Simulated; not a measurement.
**How far is this Mg₄Au from the hull?**

Method: DFT PBE, scalar-relativistic, plane waves, PAW. All cells share a 420 eV cutoff and Γ-centred k meshes spaced at most about 0.3 Å⁻¹ (about 0.25 or finer for metals, 2π included). No spin polarisation.

Formation energies are uncorrected and refer to the elements' standard structures at the same level.

Temperature and zero-point effects are left out. Spin–orbit coupling, which can matter for Au, is left out.

The competitors are the elements and 7 reference phases of this chemical system (from databases or known types: Mg2Au, Mg3Au, Mg3Au13, MgAu, MgAu2, MgAu3, MgAu5), relaxed at the same level; some compounds that the Crystallography Open Database lists (Mg13Au41) aren't among them, so the margin is a lower bound.

The candidate was reached from: a relaxed cell, shaken at random and relaxed again.

Space group Cmmm (No. 65). a = 4.556 Å, b = 10.813 Å, c = 4.598 Å, α = 90.00°, β = 90.00°, γ = 90.00°
```tsv
atom	site	symmetry	x	y	z
Mg	4j	m2m	0.5000	0.6431	0.5000
Mg	4i	m2m	0.0000	0.6453	0.0000
Au	2a	mmm	0.0000	0.0000	0.0000
```

Problem. Into what would it decompose?

Solution. Its formation energy is -0.260 eV/atom. The lowest competing mixture at this composition is this:

| phase | space group | source | share of atoms | ΔE_f (eV/atom) |
| --- | --- | --- | --- | --- |
| Mg | - | element | 0.2000 | -0.0019 |
| Mg3Au | P6_3cm (No. 185) | Materials Project | 0.8000 | -0.422 |

The lowest database cell of Mg (-0.0019) lies slightly below the reference, hence the non-zero entry.

The mixture lies at -0.338 eV/atom, and the candidate lies at least 78 meV/atom above it. The candidate matches no cell in the subsets of the Crystallography Open Database and the Materials Project at hand. Whether it is a true minimum wasn't tested by phonons.
